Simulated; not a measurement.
Task: Ε∞ from LDA minus that from PBEsol (% of the latter), each on its own relaxed cell (plane waves, PAW; no spin–orbit coupling, no Hubbard U), over 17 phases of the class «transition-metal oxides»: what sign and size do you expect?

Result: Mean 1 %, median 0 %, mean absolute 1 %; eight in ten lie between 0 and 1 %, and 71 % are above zero.

Some cases that may be named, with their rank among the 17 from the lowest: NbAgO3, cubic perovskite -1 % (rank 1); SrZrO3, P4mm (Sr on 1b, Zr on 1a, O on 1a, O on 2c) 0 % (rank 3); Ta2O5, Cmmm (Ta on 4i, O on 4j, O on 4i, O on 2a) 0 % (rank 9); HfO2, fluorite 0 % (rank 11); VBiO4, I4_1/a (V on 4b, Bi on 4a, O on 16f) 2 % (rank 16); VBiO4, C2 (V on 2a, Bi on 2b, O on 4c, O on 4c) 7 % (rank 17).

The phases are those computed here (of each formula those with measured values and the lowest at some level), not a balanced benchmark, and neither functional is the truth. Pairs that end in unlike spin orders or unlike minima (c/a over 6 % apart, 30 % for weakly bound crystals), magnets with 4f shells, solids of gases and phases set aside for tests are left out.

Not the usual ambient phase: HfO2, fluorite; VBiO4, C2 (V on 2a, Bi on 2b, O on 4c, O on 4c). Standing as an ambient phase not checked: NbAgO3, cubic perovskite; SrZrO3, P4mm (Sr on 1b, Zr on 1a, O on 1a, O on 2c); Ta2O5, Cmmm (Ta on 4i, O on 4j, O on 4i, O on 2a). Began spin-polarised and lost the moments: VBiO4, I4_1/a (Bi on 4a, V on 4b, O on 16f) with PBEsol. Unstable at this level: NbAgO3, cubic perovskite with LDA; NbAgO3, cubic perovskite with PBEsol; SrZrO3, P4mm (Sr on 1b, Zr on 1a, O on 1a, O on 2c) with LDA; SrZrO3, P4mm (Sr on 1b, Zr on 1a, O on 1a, O on 2c) with PBEsol; HfO2, fluorite with LDA. All cells were relaxed under the symmetry of their starts (and spin orders); stability against distortions was not tested throughout. Named crystals with no word on spin ran without spin polarisation. Scalar-relativistic: spin–orbit coupling is off unless named, which matters more the heavier the elements.

Potentials: the later of the program's two PAW sets.

The program is a plane-wave DFT code.
